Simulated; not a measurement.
Formation energies at 0 K from plane-wave PAW r²SCAN, against the elements in the same set-up, with no fitted corrections:

```
phase                                         ΔH_f (eV/atom)
--------------------------------------------  --------------
Y5Ge3, P6_3/mcm (Y on 6g, Y on 4d, Ge on 6g)          -0.954
YGe2, I4_1/amd (Y on 4b, Ge on 8e)                    -0.581
Y5Ge4, Pnma (Pearson symbol oP36)                     -1.020
```

Task: Is YGe, Cmcm (Y on 4c, Ge on 4c) stable against these phases and the elements? Estimate its formation energy too.

Result: Its ΔH_f is -0.999 eV/atom. The lowest competing mixture is 0.90 Y5Ge4 + 0.10 Ge (fractions of atoms) at -0.918 eV/atom, so it lies 82 meV/atom below it and is stable within this set. The full set behind this holds at least three quarters of the ordered compounds of these elements in the selection from the Crystallography Open Database that was checked; others could change the result.

Standing as an ambient phase not checked: YGe, Cmcm (Y on 4c, Ge on 4c); Y5Ge3, P6_3/mcm (Y on 6g, Y on 4d, Ge on 6g); YGe2, I4_1/amd (Y on 4b, Ge on 8e); Y5Ge4, Pnma (Pearson symbol oP36). All cells were relaxed under the symmetry of their starts (and spin orders); stability against distortions was not tested throughout. Rows with no word on spin ran without spin polarisation. Scalar-relativistic: spin–orbit coupling is off unless named, which matters more the heavier the elements.

Potentials: the later of the program's two PAW sets.

Formation energies count from the lowest solids of the elements computed at the same level, not from gases.
